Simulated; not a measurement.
Relaxed-ion elastic tensor of CaF₂ in space group Pnma (No. 62; Ca on 4c, F on 4c, F on 4c) in GPa (Voigt order), the unnamed program at the PBEsol level (PAW); density 3.55 g/cm³, 12.19 Å³ per atom.

```
 146  45.5  55.6   0.0   0.0   0.0
45.5   117  46.8   0.0   0.0   0.0
55.6  46.8   142   0.0   0.0   0.0
 0.0   0.0   0.0  12.8   0.0   0.0
 0.0   0.0   0.0   0.0  33.7   0.0
 0.0   0.0   0.0   0.0   0.0  46.0
```

Is the crystal mechanically stable?

Yes: the smallest eigenvalue of C is 12.8 GPa.

Work out the Voigt, Reuss and Hill averages.

K_V = 77.9, K_R = 76.8, K_H = 77.4; G_V = 35.7, G_R = 28.4, G_H = 32.0 GPa.

Give Young's modulus, Poisson's ratio, Pugh's ratio and the universal anisotropy index.

E = 9KG/(3K + G) = 84.4 GPa; ν = 0.32; K/G = 2.42 (ductile by the Pugh limit of 1.75); A_U = 5G_V/G_R + K_V/K_R − 6 = 1.31.

Estimate the sound speeds and the Debye temperature.

v_l = √((K + 4G/3)/ρ) = 5820 m/s, v_t = √(G/ρ) = 3010 m/s, mean 3360 m/s; Θ = (h/k)(3n/4πV)^(1/3) v_m = 435 K.

How much does each axis shrink under pressure?

Linear compressibilities β_i = Σ_j S_ij (j = 1 to 3): x 3.7, y 5.6, z 3.8 per TPa.

The workflow started from a Materials Project entry (that database holds measured and hypothetical structures alike); the Crystallography Open Database copy checked does not list it. It is not the phase usual at ambient conditions (space group No. 225). The cell was relaxed with PBEsol under the symmetry of its start; its stability against distortions is not shown here.

Potentials: the earlier of the program's two PAW sets. The files were generated under PBE; for other functionals the program regenerates the frozen cores, and for LDA and PBEsol the local potential too.
